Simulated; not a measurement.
The relaxed structure here is a generated cell of WSe2: the first start was made by placing the elements on the sites of a structure type, and the end was not matched to a known phase here, so it may be hypothetical. Known forms of WSe2 include space group No. 194.

One stationary structure of WSe₂. Space group P4₂/mnm (No. 136), rutile type. These are PBE (plane waves to 420 eV, PAW, scalar-relativistic) values and carry that method's errors.

Space group P4₂/mnm (No. 136); a = b = 6.207 Å, c = 3.384 Å, α = β = γ = 90.00°

```tsv
atom	site	symmetry	x	y	z
W	2a	m.mm	0.0000	0.0000	0.0000
Se	4g	m.2m	0.2137	0.2137	0.5000
```

- Volume per atom = 21.73 Å³
- Density = 8.70 g/cm³
- Band gap = zero (metallic)
- Density of states at the Fermi level = about 0.72 states/eV/atom (0.05 eV Fermi–Dirac broadening, 8×8×14 k-mesh)
- Shortest distances = Se–W 2.51 Å; W–W 3.38 Å; Se–Se 3.38 Å
- k-mesh = 8×8×14

Band energies at high-symmetry points (eV from the Fermi level; labels of this space group; no spin-orbit coupling), from −5 eV up to 4.0 eV:

```csv
point,energies
Γ,-4.24 -4.24 -3.45 -3.45 -2.11 -1.93 -1.52 -1.35 -0.77 -0.77 -0.22 -0.22 0.10 0.49 1.55 2.02 3.60
X,-4.65 -4.65 -4.37 -4.37 -3.38 -3.38 -1.73 -1.73 -1.57 -1.57 -0.82 -0.82 0.98 0.98 0.99 0.99 3.56 3.56 3.72 3.72
M,-3.75 -3.75 -3.72 -3.72 -3.49 -3.49 -2.30 -2.30 -2.02 -2.02 -0.76 -0.76 -0.20 -0.20 1.98 1.98 2.33 2.33
Z,-4.45 -4.45 -3.21 -3.21 -2.68 -2.68 0.49 0.49 1.13 1.13 1.59 1.59 1.84 1.84
R,-4.74 -4.74 -3.39 -3.39 -3.35 -3.35 -1.60 -1.60 -1.40 -1.40 1.45 1.45 1.55 1.55 2.02 2.02
A,-4.43 -4.43 -4.41 -4.41 -2.38 -2.38 -1.61 -1.61 0.04 0.04 0.17 0.17 1.56 1.56 3.05 3.05 3.55 3.55
```

No spin polarisation in the result.

The run could not lose the symmetry of its start, so the end can be a saddle point.
